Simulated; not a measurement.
**V3Ge: input and output of an SCF run**

We look at V3Ge: an experimental structure (space group Pm-3n), with 8 atoms per cell. Source: COD entry 1539237; the sample's temperature and pressure aren't taken into account, and it need not be the stable phase.

Computed with DFT, PBEsol, PAW, plane waves, scalar-relativistic.

The input:

```yaml
crystal:
  lattice:
    - [4.785, 0.0, 0.0]
    - [0.0, 4.785, 0.0]
    - [0.0, 0.0, 4.785]
  atoms:
    - { symbol: V, position: [0.25, 0.0, 0.5], spin: 2.0, spin_axis: [1.922, 0.126, -0.538] }
    - { symbol: V, position: [0.5, 0.75, 0.0], spin: 2.0, spin_axis: [1.165, 1.475, -0.684] }
    - { symbol: V, position: [0.75, 0.0, 0.5], spin: 2.0, spin_axis: [1.298, 0.863, 1.253] }
    - { symbol: V, position: [0.5, 0.25, 0.0], spin: 2.001, spin_axis: [-1.276, -1.433, 0.566] }
    - { symbol: V, position: [0.0, 0.5, 0.75], spin: 2.0, spin_axis: [-0.667, 1.184, -1.467] }
    - { symbol: V, position: [0.0, 0.5, 0.25], spin: 2.0, spin_axis: [-0.565, 1.845, -0.525] }
    - { symbol: Ge, position: [0.0, 0.0, 0.0] }
    - { symbol: Ge, position: [0.5, 0.5, 0.5] }
hamiltonian:
  xc: pbesol
  pseudopotentials: { kind: paw }
  noncollinear_xc: multicollinear
basis:
  ecutwfc: 420
kpoints:
  mp_grid: { grid: [3, 3, 3] }
scf:
  occupations: { method: fermi_dirac, width: 0.05 }
  lower_state_search: "off"
  max_iter: 150
  mixing: { preconditioner: ldos }
output:
  forces: true
  stress: true
  write_density: true
  write_potential: true
  elf: true
  volumetric_format: npy
magnetization:
  noncollinear: true
```

The run was started with:
```sh
dft run input.yaml --threads 4 --pin off --max-ram 9216MiB --backend cpu --events-out ev --progress --plain --runs-dir out
```

Output (shortened):

```
Pseudopotentials: kind: paw
Pseudopotential: V, paw, valence charge 13, recommended cutoff 420 eV (normal), V.paw
Pseudopotential: Ge, paw, valence charge 14, recommended cutoff 420 eV (normal), Ge.paw
Functional definition: PBEsol
Crystal: 8 atoms, lattice volume = 109.558 Å³
Basis set: ecut = 420 eV, 2103 PW (Γ), exchange–correlation on 64×64×64 points (8 copies of the dense FFT grid, shifted against one another)
Bands: 128, of which v1, the nominal top of the filled ones, is band 106 counted from 1 (105 counted from 0)
Symmetry: 1 space group operations
k-points: 27
Non-local potential: V, projectors of the file, l = 0: 3, l = 1: 2, l = 2: 3, l = 3: 1
Non-local potential: Ge, projectors of the file, l = 0: 2, l = 1: 2, l = 2: 3, l = 3: 1
PAW frozen core: V, regenerated for the run's functional, and the local potential with it (the file was generated under x = pbe(κ = 0.804, μ = 0.2195149727645171), c = pbe(β = 0.06672455060314922))
PAW frozen core: Ge, regenerated for the run's functional, and the local potential with it (the file was generated under x = pbe(κ = 0.804, μ = 0.2195149727645171), c = pbe(β = 0.06672455060314922))
Initial density: superposition of atomic densities (chi_scale 0.1, normalization cell)
Starting moments: Σ|m| = 12.001 μB on 6 of 8 sites
Initial wavefunctions: pseudopotential atomic-orbital guess
Functional: x = pbesol(κ = 0.804, μ = 0.12345679012345678), c = pbesol(β = 0.046)
spin=Noncollinear: LDOS preconditioning applied to the charge; magnetization (m_x, m_y, m_z) channels mix plain (no charge-response kernel on spin).
SCF iter   1: F=—  HF=-25820.926844 eV  |F-HF|=—  |Δ(HF+E_count)|=         —  Δρ=1.06e-1  dr2=4.12e0  dr2_m=6.88e0  ethr=3.10e-3  |M|=2.03e0 ∫|m|=5.92e0 μB  |m|>n=0.0e0 m-floor=0.0e0 τ_xc=2.1e-2 mc-row=0.0e0  β_m=0.30  ⟨swp⟩=5.7  Hψ=11112  notcnv=0  defer=2
SCF iter   2: F=—  HF=-25820.793893 eV  |F-HF|=—  |Δ(HF+E_count)|=   1.33e-1  Δρ=8.04e-2  dr2=1.54e0  dr2_m=3.99e0  ethr=3.10e-3  |M|=1.90e0 ∫|m|=5.45e0 μB  |m|>n=0.0e0 m-floor=0.0e0 τ_xc=2.6e-2 mc-row=0.0e0  β_m=0.30  ⟨swp⟩=2.0  Hψ=4831  notcnv=0  defer=212
SCF iter   3: F=—  HF=-25820.799983 eV  |F-HF|=—  |Δ(HF+E_count)|=   6.09e-3  Δρ=5.93e-2  dr2=1.04e-1  dr2_m=2.16e0  ethr=1.45e-3  |M|=1.83e0 ∫|m|=5.18e0 μB  |m|>n=0.0e0 m-floor=0.0e0 τ_xc=2.9e-2 mc-row=0.0e0  β_m=0.30  ⟨swp⟩=3.1  Hψ=7377  notcnv=0  defer=213
SCF iter   4: F=—  HF=-25821.106293 eV  |F-HF|=—  |Δ(HF+E_count)|=   3.06e-1  Δρ=4.90e-2  dr2=4.54e-2  dr2_m=1.51e0  ethr=9.84e-5  |M|=1.72e0 ∫|m|=4.65e0 μB  |m|>n=0.0e0 m-floor=0.0e0 τ_xc=2.7e-2 mc-row=0.0e0  β_m=0.30  ⟨swp⟩=3.3  Hψ=6752  notcnv=0  defer=205
SCF iter   5: F=—  HF=-25821.287975 eV  |F-HF|=—  |Δ(HF+E_count)|=   1.82e-1  Δρ=3.97e-2  dr2=1.71e-2  dr2_m=1.00e0  ethr=4.28e-5  |M|=1.67e0 ∫|m|=4.26e0 μB  |m|>n=0.0e0 m-floor=0.0e0 τ_xc=2.6e-2 mc-row=0.0e0  β_m=0.30  ⟨swp⟩=3.1  Hψ=6056  notcnv=0  defer=194
SCF iter   6: F=—  HF=-25821.412597 eV  |F-HF|=—  |Δ(HF+E_count)|=   1.25e-1  Δρ=3.30e-2  dr2=3.65e-3  dr2_m=6.84e-1  ethr=1.61e-5  |M|=1.64e0 ∫|m|=3.92e0 μB  |m|>n=0.0e0 m-floor=0.0e0 τ_xc=2.5e-2 mc-row=0.0e0  β_m=0.30  ⟨swp⟩=3.5  Hψ=5729  notcnv=0  defer=194
SCF iter   7: F=—  HF=-25821.498119 eV  |F-HF|=—  |Δ(HF+E_count)|=   8.55e-2  Δρ=2.77e-2  dr2=2.56e-3  dr2_m=4.79e-1  ethr=3.44e-6  |M|=1.61e0 ∫|m|=3.61e0 μB  |m|>n=0.0e0 m-floor=0.0e0 τ_xc=2.3e-2 mc-row=0.0e0  β_m=0.30  ⟨swp⟩=3.3  Hψ=6522  notcnv=0  defer=190
SCF iter   8: F=—  HF=-25821.559852 eV  |F-HF|=—  |Δ(HF+E_count)|=   6.17e-2  Δρ=2.36e-2  dr2=2.45e-3  dr2_m=3.45e-1  ethr=2.42e-6  |M|=1.58e0 ∫|m|=3.34e0 μB  |m|>n=0.0e0 m-floor=0.0e0 τ_xc=2.1e-2 mc-row=0.0e0  β_m=0.30  ⟨swp⟩=2.6  Hψ=6021  notcnv=0  defer=184
SCF iter   9: F=—  HF=-25821.605397 eV  |F-HF|=—  |Δ(HF+E_count)|=   4.55e-2  Δρ=2.01e-2  dr2=7.73e-5  dr2_m=2.51e-1  ethr=2.31e-6  |M|=1.57e0 ∫|m|=3.10e0 μB  |m|>n=0.0e0 m-floor=0.0e0 τ_xc=1.9e-2 mc-row=0.0e0  β_m=0.30  ⟨swp⟩=2.8  Hψ=5639  notcnv=0  defer=186
Mixer restart at iter 9: flushing history
spin-set hold released at iteration 9 (site moments contracting): the magnetisation degrees of freedom join the quasi-Newton model from the next iteration; the mixer history was flushed
SCF iter  10: F=—  HF=-25821.640002 eV  |F-HF|=—  |Δ(HF+E_count)|=   3.46e-2  Δρ=1.74e-2  dr2=8.16e-4  dr2_m=1.89e-1  ethr=7.30e-8  |M|=1.56e0 ∫|m|=2.88e0 μB  |m|>n=0.0e0 m-floor=0.0e0 τ_xc=1.7e-2 mc-row=0.0e0  β_m=0.35  ⟨swp⟩=3.1  Hψ=7687  notcnv=0  defer=194
SCF iter  11: F=—  HF=-25821.726869 eV  |F-HF|=—  |Δ(HF+E_count)|=   8.69e-2  Δρ=9.24e-3  dr2=1.71e-3  dr2_m=5.44e-2  ethr=7.30e-8  |M|=1.54e0 ∫|m|=2.14e0 μB  |m|>n=0.0e0 m-floor=0.0e0 τ_xc=1.0e-2 mc-row=0.0e0  β_m=0.82  ⟨swp⟩=4.1  Hψ=8963  notcnv=0  defer=193
SCF iter  12: F=—  HF=-25821.775054 eV  |F-HF|=—  |Δ(HF+E_count)|=   4.82e-2  Δρ=1.89e-3  dr2=7.07e-4  dr2_m=1.82e-3  ethr=7.30e-8  |M|=1.57e0 ∫|m|=1.59e0 μB  |m|>n=0.0e0 m-floor=0.0e0 τ_xc=2.0e-3 mc-row=0.0e0  β_m=0.91  ⟨swp⟩=4.3  Hψ=9204  notcnv=0  defer=195
SCF iter  13: F=—  HF=-25821.776551 eV  |F-HF|=—  |Δ(HF+E_count)|=   1.50e-3  Δρ=1.40e-3  dr2=8.11e-4  dr2_m=7.92e-4  ethr=7.30e-8  |M|=1.62e0 ∫|m|=1.64e0 μB  |m|>n=0.0e0 m-floor=0.0e0 τ_xc=9.3e-3 mc-row=0.0e0  β_m=0.65  ⟨swp⟩=3.3  Hψ=8015  notcnv=0  defer=196
SCF iter  14: F=—  HF=-25821.777158 eV  |F-HF|=—  |Δ(HF+E_count)|=   6.07e-4  Δρ=4.94e-4  dr2=1.17e-4  dr2_m=9.05e-5  ethr=7.30e-8  |M|=1.62e0 ∫|m|=1.64e0 μB  |m|>n=0.0e0 m-floor=0.0e0 τ_xc=1.2e-3 mc-row=0.0e0  β_m=0.78  ⟨swp⟩=3.0  Hψ=6923  notcnv=0  defer=197
SCF iter  15: F=—  HF=-25821.777230 eV  |F-HF|=—  |Δ(HF+E_count)|=   7.20e-5  Δρ=2.62e-4  dr2=1.89e-5  dr2_m=2.52e-5  ethr=7.30e-8  |M|=1.64e0 ∫|m|=1.65e0 μB  |m|>n=0.0e0 m-floor=0.0e0 τ_xc=6.1e-4 mc-row=0.0e0  β_m=0.89  ⟨swp⟩=2.0  Hψ=4497  notcnv=0  defer=197
SCF iter  16: F=—  HF=-25821.777246 eV  |F-HF|=—  |Δ(HF+E_count)|=   1.65e-5  Δρ=7.74e-5  dr2=2.56e-6  dr2_m=2.18e-6  ethr=1.78e-8  |M|=1.65e0 ∫|m|=1.67e0 μB  |m|>n=0.0e0 m-floor=0.0e0 τ_xc=1.2e-4 mc-row=0.0e0  β_m=0.94  ⟨swp⟩=3.0  Hψ=7261  notcnv=0  defer=197
SCF iter  17: F=—  HF=-25821.777249 eV  |F-HF|=—  |Δ(HF+E_count)|=   2.43e-6  Δρ=2.76e-5  dr2=4.01e-7  dr2_m=2.76e-7  ethr=2.42e-9  |M|=1.66e0 ∫|m|=1.67e0 μB  |m|>n=0.0e0 m-floor=0.0e0 τ_xc=8.1e-5 mc-row=0.0e0  β_m=0.90  ⟨swp⟩=2.1  Hψ=6096  notcnv=0  defer=197
SCF iter  18: F=—  HF=-25821.777249 eV  |F-HF|=—  |Δ(HF+E_count)|=   2.88e-8  Δρ=1.27e-5  dr2=1.38e-7  dr2_m=6.55e-8  ethr=3.78e-10  |M|=1.66e0 ∫|m|=1.67e0 μB  |m|>n=0.0e0 m-floor=0.0e0 τ_xc=4.1e-5 mc-row=0.0e0  β_m=0.89  ⟨swp⟩=2.0  Hψ=5973  notcnv=0  defer=197
iter 19 did not close the SCF: its close was put off for a magnetic moment that had not settled (scf_convergence_deferred on its scf_iter line)
SCF iter  19: F=-25821.777249 eV  HF=-25821.777249 eV  |F-HF|=1.21e-8  |Δ(HF+E_count)|=   6.54e-9  Δρ=7.21e-6  dr2=1.01e-8  dr2_m=1.95e-8  ethr=9.43e-11  |M|=1.66e0 ∫|m|=1.67e0 μB  |m|>n=0.0e0 m-floor=0.0e0 τ_xc=2.9e-6 mc-row=0.0e0  β_m=0.95  ⟨swp⟩=13.6  Hψ=20178  notcnv=0
iter 20 did not close the SCF: its close was put off for a magnetic moment that had not settled (scf_convergence_deferred on its scf_iter line)
SCF iter  20: F=-25821.777249 eV  HF=-25821.777249 eV  |F-HF|=2.94e-9  |Δ(HF+E_count)|=   9.98e-9  Δρ=4.36e-6  dr2=5.33e-9  dr2_m=6.63e-9  ethr=9.57e-12  |M|=1.66e0 ∫|m|=1.67e0 μB  |m|>n=0.0e0 m-floor=0.0e0 τ_xc=1.0e-6 mc-row=0.0e0  β_m=0.97  ⟨swp⟩=4.7  Hψ=16834  notcnv=0
iter 21 did not close the SCF: its close was put off for a magnetic moment that had not settled (scf_convergence_deferred on its scf_iter line)
SCF iter  21: F=-25821.777249 eV  HF=-25821.777249 eV  |F-HF|=3.71e-10  |Δ(HF+E_count)|=   3.58e-9  Δρ=1.78e-6  dr2=1.01e-9  dr2_m=1.25e-9  ethr=5.03e-12  |M|=1.66e0 ∫|m|=1.67e0 μB  |m|>n=0.0e0 m-floor=0.0e0 τ_xc=6.3e-7 mc-row=0.0e0  β_m=0.99  ⟨swp⟩=4.0  Hψ=16923  notcnv=0
SCF iter  22: F=-25821.777249 eV  HF=-25821.777249 eV  |F-HF|=5.13e-10  |Δ(HF+E_count)|=   1.11e-9  Δρ=7.33e-7  dr2=6.27e-10  dr2_m=8.85e-11  ethr=1.00e-12  |M|=1.66e0 ∫|m|=1.67e0 μB  |m|>n=0.0e0 m-floor=0.0e0 τ_xc=4.2e-7 mc-row=0.0e0  ⟨swp⟩=4.0  Hψ=15752  notcnv=0
SCF 1 converged in 22 iterations: F = -25821.777249 eV  dr2 = 6.27e-10
  greatest PAW one-centre occupation: 1.000 electrons in one spin orbital (limit 2), on the V atom at site 1 (counted from 0), in its partial waves of l = 0
SCF converged after 22 iterations
Magnetization: |M| = 1.6566 μB,  M = (+0.6938, +1.4191, -0.4991) μB
Absolute magnetization: 1.6744 μB (∫|m|, with the PAW one-centre terms)
  site 0: m = (+0.0849, +0.1736, -0.0610) μB, |m| = 0.2026 μB  (R = 0.99 Å)
  site 1: m = (+0.0849, +0.1736, -0.0610) μB, |m| = 0.2026 μB  (R = 0.99 Å)
  site 2: m = (+0.0849, +0.1736, -0.0610) μB, |m| = 0.2026 μB  (R = 0.99 Å)
  site 3: m = (+0.0849, +0.1736, -0.0610) μB, |m| = 0.2026 μB  (R = 0.99 Å)
  site 4: m = (+0.0849, +0.1736, -0.0610) μB, |m| = 0.2026 μB  (R = 0.99 Å)
  site 5: m = (+0.0849, +0.1736, -0.0610) μB, |m| = 0.2026 μB  (R = 0.99 Å)
  site 6: m = (-0.0003, -0.0006, +0.0002) μB, |m| = 0.0006 μB  (R = 1.10 Å)
  site 7: m = (-0.0003, -0.0006, +0.0002) μB, |m| = 0.0006 μB  (R = 1.10 Å)
Free energy (F): -25821.777249 eV
Harris-Foulkes:  -25821.777249 eV  (|F-HF|=5.13e-10)
Internal energy: -25821.665336 eV  (E = F + TS)
E sigma→0 (E₀):  -25821.721292 eV
Entropy (-TS):   -0.111912 eV (-13.989 meV/atom)
Fermi energy:    16.054168 eV
--- Per-component energies (eV) ---
  E_band       = -984.451120
  E_kinetic    = 2245.979627
  E_local      = -9237.638361  (includes V_loc(G=0)·N_el)
  E_nonlocal   = 581.040354
  E_hartree    = 4184.406384
  E_xc         = -929.655988
  E_vxc        = -1122.508696  (∫ρ·V_xc dr)
  E_paw        = -10482.065178  (= ΣΔE_a)
  E_vpaw       = -1820.138588  (= ΣTr[D̂ρ^β])
  E_aug_tail   = 0.001994  (compensation charges beyond the density's cutoff)
  E_ewald      = -12186.468116
  E_core_change = 2.733947  (= ΣΔE_core)
  E_smearing   = -0.111912  (= −TS)
  E_closure    = 0.000000  (closes the sum)
  Σ components = -25821.777249   (vs F -25821.777249, Δ=0.00e0)
--- Forces (eV/Å), atoms counted from 1 ---
  atom   1  V      0.00000811     0.00000298     0.00000101
  atom   2  V     -0.00000032     0.00000138    -0.00000098
  atom   3  V     -0.00000812     0.00000299     0.00000099
  atom   4  V     -0.00000030    -0.00000181    -0.00000093
  atom   5  V      0.00000032    -0.00000295     0.00000650
  atom   6  V      0.00000031    -0.00000301    -0.00000653
  atom   7  Ge    -0.00000010     0.00000320    -0.00000131
  atom   8  Ge     0.00000007    -0.00000317     0.00000129
  max |Σ_I F_I| component: 3.87e-7 eV/Å
--- Stress (GPa, compression-positive) ---
       -9.434338      -0.000000      -0.000000
       -0.000000      -9.434370       0.000000
       -0.000000       0.000000      -9.434319
  P = ⅓ Tr σ = -9.4343 GPa (-94.343 kbar)
--- Band table (eV; the first three rows and the last of 27) ---
k-point 0: bands = ["-47.6200", "-47.5570", "-47.5570", "-47.4108", "-47.3749", "-47.3749", "-47.3749", "-47.3477", "-47.3477", "-47.1652", "-47.1651", "-47.1651", "-22.1053", "-22.1053", "-21.9994", "-21.9298", "-21.9298", "-21.8240", "-21.6639", "-21.6639", "-21.6639", "-21.4393", "-21.4393", "-21.4393", "-21.4162", "-21.4162", "-21.4162", "-21.4044", "-21.4044", "-21.4044", "-21.3402", "-21.3402", "-21.3402", "-21.1905", "-21.1905", "-21.1905", "-21.1794", "-21.1794", "-21.1794", "-21.1143", "-21.1143", "-21.1143", "-20.8548", "-20.8547", "-20.8547", "-20.6796", [...]
k-point 1: bands = ["-47.5980", "-47.5691", "-47.5185", "-47.4248", "-47.3888", "-47.3749", "-47.3749", "-47.3598", "-47.3091", "-47.2152", "-47.1652", "-47.1651", "-22.0947", "-22.0680", "-21.9188", "-21.8918", "-21.7708", "-21.6574", "-21.6574", "-21.5955", "-21.5911", "-21.4644", "-21.4553", "-21.4553", "-21.4327", "-21.4327", "-21.3973", "-21.3673", "-21.3639", "-21.3639", "-21.3593", "-21.3479", "-21.3479", "-21.2402", "-21.2301", "-21.2301", "-21.1715", "-21.1694", "-21.1382", "-21.1382", "-21.1334", "-21.1222", "-21.1222", "-20.9940", "-20.8553", "-20.8552", [...]
k-point 2: bands = ["-47.5980", "-47.5691", "-47.5185", "-47.4248", "-47.3888", "-47.3749", "-47.3749", "-47.3598", "-47.3091", "-47.2152", "-47.1652", "-47.1651", "-22.0947", "-22.0680", "-21.9188", "-21.8918", "-21.7708", "-21.6574", "-21.6574", "-21.5955", "-21.5911", "-21.4644", "-21.4553", "-21.4553", "-21.4327", "-21.4327", "-21.3973", "-21.3673", "-21.3639", "-21.3639", "-21.3593", "-21.3479", "-21.3479", "-21.2402", "-21.2301", "-21.2301", "-21.1715", "-21.1694", "-21.1382", "-21.1382", "-21.1334", "-21.1222", "-21.1222", "-20.9940", "-20.8553", "-20.8552", [...]
k-point 26: bands = ["-47.5438", "-47.5207", "-47.5207", "-47.4284", "-47.4284", "-47.4211", "-47.3344", "-47.3114", "-47.3114", "-47.2188", "-47.2188", "-47.2115", "-21.8092", "-21.8092", "-21.7760", "-21.6317", "-21.6317", "-21.6042", "-21.5961", "-21.5845", "-21.5557", "-21.5557", "-21.4471", "-21.4201", "-21.4201", "-21.4097", "-21.3822", "-21.3725", "-21.3725", "-21.3598", "-21.3508", "-21.3508", "-21.3321", "-21.3321", "-21.2234", "-21.1961", "-21.1961", "-21.1864", "-21.1724", "-21.1580", "-21.1580", "-21.1473", "-21.1473", "-21.1257", "-21.1257", "-20.9950", [...]
```

A small moment in a metal is sensitive to the mesh and the smearing. The mesh is too coarse to rank close states of a metal with certainty: differences of some tens of meV/atom may change, at times in sign. The program warns that the starting moments weren't kept.

The run took 86 s on 4 threads of Arm Neoverse V1 (shared host), peak memory 1.4 GiB.
